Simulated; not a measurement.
MoN4Si2:
```yaml
crystal:
  lattice:
    - [2.90947, 0.00000, 0.00000]
    - [-1.45473, 2.51967, 0.00000]
    - [0.00000, 0.00000, 40.00000]
  atoms:
    - { symbol: N, position: [0.33333, 0.66667, 0.41245] }
    - { symbol: Si, position: [0.66667, 0.33333, 0.42515] }
    - { symbol: N, position: [0.66667, 0.33333, 0.46885] }
    - { symbol: Mo, position: [0.00000, 0.00000, 0.50000] }
    - { symbol: N, position: [0.66667, 0.33333, 0.53115] }
    - { symbol: Si, position: [0.66667, 0.33333, 0.57485] }
    - { symbol: N, position: [0.33333, 0.66667, 0.58755] }
```
Free-standing layer in the xy plane with vacuum along z and no interaction between images.

In-plane strain on the PBE-relaxed layer, atoms relaxed; plane-wave PAW PBE. Band edges on the k-mesh, from the upper vacuum level. Strained cells keep their symmetry and size, so buckling under compression is not allowed; words on stability below refer to the unstrained layer.

```
strain x / y (%)  ΔE (meV/atom)  tension xx (N/m)  tension yy (N/m)  thickness (Å)  VBM (eV)  CBM (eV)
----------------  -------------  ----------------  ----------------  -------------  --------  --------
-4 / -4                    77.5            -32.08            -32.08           7.17     -5.82     -3.16
-2 / -2                    18.6            -14.81            -14.81           7.08     -5.60     -3.38
-1 / 0                      1.8             -5.47             -1.54           7.02     -5.41     -3.56
0 / 0                       0.0              0.00              0.00           7.00     -5.35     -3.62
1 / 0                       1.7              5.16              1.49           6.99     -5.31     -3.69
2 / 2                         ?                 ?                 ?              ?         ?         ?
4 / 4                         ?                 ?                 ?              ?         ?         ?
```

**Question.** What belongs in the gaps?

**Answer.** 
- 4 / 4, ΔE (meV/atom): 65.5
- 4 / 4, tension xx (N/m): 23.04
- 4 / 4, tension yy (N/m): 23.04
- 4 / 4, thickness (Å): 6.87
- 4 / 4, VBM (eV): -5.12
- 4 / 4, CBM (eV): -4.15
- 2 / 2, ΔE (meV/atom): 17.1
- 2 / 2, tension xx (N/m): 12.55
- 2 / 2, tension yy (N/m): 12.55
- 2 / 2, thickness (Å): 6.93
- 2 / 2, VBM (eV): -5.20
- 2 / 2, CBM (eV): -3.88

Space group P-6m2 (MA2Z4 (prismatic core, outer Z over the empty site)-type). The layer was typed in or built on a layer type; whether it exists free-standing was not checked. The cell was relaxed with PBE under the symmetry of its start; its stability against distortions is not shown here. The run is not spin-polarised. Spin–orbit coupling is left out wherever it is not named.

Potentials: the earlier of the program's two PAW sets.
